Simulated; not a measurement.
YIn$_{4}$Bi$_{2}$I, settings compared

Run with:

```bash
dft run input.yaml --threads 1 --pin off --max-ram 2560MiB --backend cpu --events-out ev --progress --plain --runs-dir out
```

input.yaml:

```yaml
crystal:
  lattice:
    - [4.335753, 0.0, 0.0]
    - [0.0, 4.335753, 0.0]
    - [0.0, 0.0, 10.625525]
  atoms:
    - { symbol: Bi, position: [0.5, 0.5, 0.7414] }
    - { symbol: Bi, position: [0.5, 0.5, 0.2586] }
    - { symbol: "Y", position: [0.0, 0.0, 0.0] }
    - { symbol: I, position: [0.0, 0.0, 0.5] }
    - { symbol: In, position: [0.5, 0.0, 0.858] }
    - { symbol: In, position: [0.0, 0.5, 0.858] }
    - { symbol: In, position: [0.5, 0.0, 0.142] }
    - { symbol: In, position: [0.0, 0.5, 0.142] }
  symmetry: { tolerance: 0.0003 }
kpoints:
  mp_grid: { grid: [4, 4, 2], shift: [0, 0, 0] }
magnetization:
  spin_polarized: false
scf:
  occupations: { method: gaussian, width: 0.0476 }
hamiltonian:
  pseudopotentials: { kind: paw }
  xc: pbe
basis:
  ecutwfc: 420
output:
  forces: true
  stress: true
  eigenvalues: true
```

Origin of the cell: a known structure type with other elements, at an estimated volume, so it need not be a known compound.

Output of this run (shortened):

```
Pseudopotentials: kind: paw
Pseudopotential: Bi, paw, valence charge 15, recommended cutoff 420 eV (normal), Bi.paw
Pseudopotential: Y, paw, valence charge 11, recommended cutoff 420 eV (normal), Y.paw
Pseudopotential: I, paw, valence charge 17, recommended cutoff 420 eV (normal), I.paw
Pseudopotential: In, paw, valence charge 13, recommended cutoff 420 eV (normal), In.paw
Functional definition: PBE
  exchange = pbe_x(kappa = kappa, mu = beta*pi^2/3)
  correlation = pbe_c(beta = beta)
Crystal: 8 atoms, lattice volume = 199.747 Å³
Basis set: ecut = 420 eV, 3851 PW (Γ), exchange–correlation on 60×60×144 points (8 copies of the dense FFT grid, shifted against one another)
Bands: 66, of which v1, the nominal top of the filled ones, is band 55 counted from 1 (54 counted from 0)
Symmetry: 16 space group operations
[… 10 lines left out …]
Initial density: superposition of atomic densities (neutral atoms: chi_scale 0, normalization atom), corrected by the library's trained network
Functional: x = pbe(κ = 0.804, μ = 0.219515), c = pbe(β = 0.066725)
SCF iter   1: F=—  HF=-58531.597758 eV  Δρ=3.95e-3  dr2=1.52e-1  defer=5
SCF iter   2: F=—  HF=-58531.586744 eV  Δρ=3.00e-3  dr2=6.95e-2  defer=45
SCF iter   3: F=—  HF=-58531.577200 eV  Δρ=8.34e-4  dr2=4.23e-3  defer=21
SCF iter   4: F=—  HF=-58531.576457 eV  Δρ=1.64e-4  dr2=6.19e-5  defer=21
SCF iter   5: F=—  HF=-58531.576423 eV  Δρ=5.42e-5  dr2=7.36e-6  defer=21
SCF iter   6: F=—  HF=-58531.576424 eV  Δρ=1.64e-5  dr2=4.59e-7  defer=21
SCF iter   7: F=-58531.576424 eV  HF=-58531.576424 eV  Δρ=3.98e-6  dr2=5.09e-8
SCF 1 converged in 7 iterations: F = -58531.576424 eV  dr2 = 5.09e-8
SCF converged after 7 iterations
Free energy (F): -58531.576424 eV
Harris-Foulkes:  -58531.576424 eV  (|F-HF|=1.69e-9)
Internal energy: -58531.574322 eV  (E = F + TS)
E sigma→0 (E₀):  -58531.575373 eV
Entropy (-TS):   -0.002102 eV (-0.263 meV/atom)
Fermi energy:    12.372909 eV
--- Per-component energies (eV) ---
  E_band       = -583.067333
  E_kinetic    = 2135.543387
  E_local      = -12376.490391  (includes V_loc(G=0)·N_el)
  E_nonlocal   = 2547.498819
  E_hartree    = 5200.813892
  E_xc         = -1494.829077
  E_vxc        = -1052.629471  (∫ρ·V_xc dr)
  E_paw        = -45578.422468  (= ΣΔE_a)
  E_vpaw       = -2238.625224  (= ΣTr[D̂ρ^β])
  E_aug_tail   = -0.000781  (compensation charges beyond the density's cutoff)
  E_ewald      = -8965.687703
  E_smearing   = -0.002102  (= −TS)
  Σ components = -58531.576424   (vs F -58531.576424, Δ=0.00e0)
--- Forces (eV/Å), atoms counted from 1 ---
  atom   1  Bi     0.000000     0.000000   -10.250322
  atom   2  Bi     0.000000     0.000000    10.250322
  atom   3  Y     -0.000000     0.000000     0.000000
  atom   4  I     -0.000000    -0.000000     0.000000
  atom   5  In     0.000000     0.000000     1.158005
  atom   6  In     0.000000     0.000000     1.158005
  atom   7  In     0.000000     0.000000    -1.158005
  atom   8  In     0.000000     0.000000    -1.158005
  max |Σ_I F_I| component: 0.0 eV/Å
--- Stress (GPa, compression-positive) ---
       50.883598       0.000000       0.000000
        0.000000      50.883598       0.000000
        0.000000       0.000000      37.172772
  P = ⅓ Tr σ = 46.3133 GPa (463.133 kbar)
```

The same input was run again with these changes:

1. `crystal.symmetry` { tolerance: 0.0003 } → { detect: false }
2. `scf.initial_density.chi_scale` default → 0.3; `hamiltonian.xc` pbe → pbesol
3. `scf.occupations.width` 0.0476 → default; `scf.occupations.method` gaussian → tetrahedron; `hamiltonian.hubbard` default → { sites: [{ species: "Y", l: d, u_eff: 4.0 }], double_counting: fll }; typed moments: none
4. `kpoints.mp_grid.grid` [4, 4, 2] → [1, 1, 1]; `scf.max_iter` default → 50

```tsv
run	end	SCF iterations	P (GPa)	max force component (eV/Å)	moment (μB)	ΔE(σ→0) (meV/atom)
base	converged	7	46.31	10.250	–	0
1	converged	7	46.31	10.250	–	0.00
2	converged	14	41.92	9.730	–	–
3	converged	14	48.08	10.214	–	–
4	converged	9	57.52	9.532	–	1039.30
```

Energies are compared only where functional, datasets, charge and starting cell are the same.

Not properties of the system: run 4 (one k-point for a small cell).

Caveats of the base run: no spin-orbit coupling, though heavy elements are present; the given cell is far from equilibrium, with atoms too close or a volume far off; the k mesh is coarse if the cell is a metal.

Run 3: forces and stress under tetrahedra may miss the slope of the energy.

The base run took 11 s on 1 thread of Arm Neoverse V1, on a shared host, peak memory 0.52 GiB, from the program's own first density.
